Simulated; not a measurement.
CsSnBr3 (cubic perovskite, Pm-3m) under volume change, HSE06 in a plane-wave PAW code, scaled uniformly.

```
V (Å³/atom)  E − E(relaxed) (meV/atom)  P (GPa)  gap on the k-mesh (eV)
-----------  -------------------------  -------  ----------------------
36.848                            25.4     2.43                    0.44
38.063                            10.6     1.48                    0.65
39.278                             2.5     0.68                    0.85
40.492                             0.0     0.00                    1.03
41.707                             2.2    -0.57                    1.20
42.922                             8.4    -1.05                    1.35
44.137                            18.0    -1.46                    1.48
```

Task: What does a third-order Birch–Murnaghan fit give for V₀, B₀ and B′?

Result: V₀ = 40.50 Å³/atom, B₀ = 20.7 GPa, B′ = 4.6.

Task: How does the gap respond to pressure near equilibrium?

Result: dE_g/d ln V ≈ 5.7 eV, so dE_g/dP = −(dE_g/d ln V)/B₀ ≈ -280 meV/GPa (for the gap sampled on this mesh).

Symmetry was held in the HSE06 relaxation. Over the PBEsol relaxation before it and the HSE06 one together, the volume grew by 18 %. Spin–orbit coupling is left out wherever it is not named.

Potentials: the later of the program's two PAW sets.
